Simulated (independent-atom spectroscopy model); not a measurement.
## X-ray reflectivity of Ta / AlAs / CeO₂ / Ru / Si

Simulated: specular X-ray reflectivity by Parratt recursion with Névot-Croce roughness and Henke factors; no beam divergence or background; θ is the grazing angle of incidence, not 2θ. Photon energy 6930.3 eV; layers from the top.

```
layer  density (g/cm³)  thickness (nm)  roughness of its top (nm)
   Ta            14.93            4.12                       0.47
 AlAs             3.49            8.51                       0.75
 CeO₂             6.88            25.4                       0.96
   Ru            11.01            29.6                       0.99
   Si             2.33       substrate                       0.23
```

| θ (°) | log₁₀ R |
| --- | --- |
| 0.07 | -0.01 |
| 0.09 | -0.02 |
| 0.11 | -0.02 |
| 0.13 | -0.02 |
| 0.15 | -0.03 |
| 0.17 | -0.03 |
| 0.19 | -0.04 |
| 0.21 | -0.04 |
| 0.23 | -0.05 |
| 0.25 | -0.05 |
| 0.27 | -0.06 |
| 0.29 | -0.07 |
| 0.31 | -0.08 |
| 0.33 | -0.11 |
| 0.35 | -0.14 |
| 0.37 | -0.24 |
| 0.39 | -0.46 |
| 0.41 | -0.48 |
| 0.43 | -0.44 |
| 0.45 | -0.38 |
| 0.47 | -0.32 |
| 0.49 | -0.37 |
| 0.51 | -0.51 |
| 0.53 | -0.45 |
| 0.55 | -0.43 |
| 0.57 | -0.49 |
| 0.59 | -0.66 |
| 0.61 | -0.73 |
| 0.63 | -0.76 |
| 0.65 | -0.78 |
| 0.67 | -0.78 |
| 0.69 | -0.96 |
| 0.71 | -1.11 |
| 0.73 | -1.08 |
| 0.75 | -1.16 |
| 0.77 | -1.12 |
| 0.79 | -1.08 |
| 0.81 | -1.27 |
| 0.83 | -1.41 |
| 0.85 | -1.30 |
| 0.87 | -1.37 |
| 0.89 | -1.45 |
| 0.91 | -1.36 |
| 0.93 | -1.45 |
| 0.95 | -1.76 |
| 0.97 | -1.77 |
| 0.99 | -1.68 |
| 1.01 | -1.87 |
| 1.03 | -2.00 |
| 1.05 | -1.90 |

The reflectivity stays below one half from 0.39° on. Away from its ends the grid shows 8 minima deeper than 0.02 in log₁₀ R, and log₁₀ R is -1.9 at 1.05°. Above the critical angle this step would barely resolve the fastest fringes.
